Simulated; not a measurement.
CuCl (wurtzite, P6_3mc), plane-wave PAW PBEsol. The conduction-band minimum lies at Γ, with 1 equivalent valley. Second derivatives d²E/dk² of the lowest band at one valley (eV·Å²), along Cartesian directions:

```tsv
direction	d²E/dk²
[100]	34.89
[010]	34.89
[001]	40.13
[110]	34.89
[101]	37.51
[011]	37.51
```

**Question.** Find the principal effective masses, the density-of-states mass and the conductivity mass.

**Answer.** Off-diagonal terms follow from H_xy = H[110] − (H_xx + H_yy)/2, and m*/mₑ = 7.620 eV·Å² over each eigenvalue: 0.19, 0.22, 0.22. One valley's DOS mass (m₁m₂m₃)^(1/3) = 0.21, conductivity mass 3/(Σ 1/mᵢ) = 0.21 mₑ.

**Question.** What effective density of states Nc follows at 300 K for parabolic valleys?

**Answer.** Nc = 2.509e19 × 1 × (0.21)^(3/2) ≈ 2.4e18 cm⁻³.

The workflow started from an entry of the Crystallography Open Database (COD), which files this formula under 2 space groups. It is not the phase usual at ambient conditions (space group No. 216). The cell was relaxed with PBEsol under the symmetry of its start; of distortions, only those at the zone centre were tested. No spin polarisation was allowed.

Potentials: the later of the program's two PAW sets.

Edges and masses are those of Kohn–Sham bands, whose gap is no quasiparticle gap.
